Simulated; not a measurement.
**Data sheet: VO$_{2}$ (DFT)**

VO2:
```yaml
crystal:
  lattice:
    - [2.88398, 0.00000, 0.00000]
    - [-1.44199, 2.49760, 0.00000]
    - [0.00000, 0.00000, 5.51930]
  atoms:
    - { symbol: V, position: [0.00000, 0.00000, 0.00000] }
    - { symbol: O, position: [0.33333, 0.66667, 0.18048] }
    - { symbol: O, position: [0.66667, 0.33333, 0.81952] }
```
The run is spin-polarised; directions of the spins, atom by atom: ↑ 0 0.

Space group P-3m1 (No. 164), CdI2 type; conventional cell a = b = 2.884 Å, c = 5.519 Å, α = β = 90.00°, γ = 120.00°.

Method: PBE (plane waves, PAW). Structure relaxed to zero pressure with the same functional. Other levels are named where they apply.

Cell and energy:

- Volume per atom: 13.25 Å³
- Density: 3.46 g/cm³
- Formation energy from the elements (no fitted shifts): -2.18 eV/atom

Electronic structure:

- Electronic character: metallic (no gap)
- Density of states at the Fermi level: 0.66 states/eV per atom (mean over ±0.08 eV)

Magnetism:

- Magnetic order = ferromagnetic
- Net moment = 0.33 μB per atom

A made-up cell: these elements were put on the sites of a structure type; neither database checked (COD, Materials Project) lists it. COD files the formula under space group No. 10, 12, 14, 136. Whether it is the stable phase at ambient conditions was not checked. The PBE relaxation kept the symmetry of its start; whether a distortion lowers the energy is not shown. The final state is ferromagnetic, chosen from 4 collinear starts compared on coarse meshes (ties went to the first, and starts can fall back to one state), not a proven ground state. No Hubbard U is applied. A crystal of weakly bound layers computed without a dispersion correction: the cell and the soft elastic constants depend strongly on that. The compound may be a true metal, but semilocal functionals without U, or a wrong spin order, can also close a gap. The references are the lowest solids computed at this level, not always the standard phases (solids in place of the gases).

Potentials: the later of the program's two PAW sets.
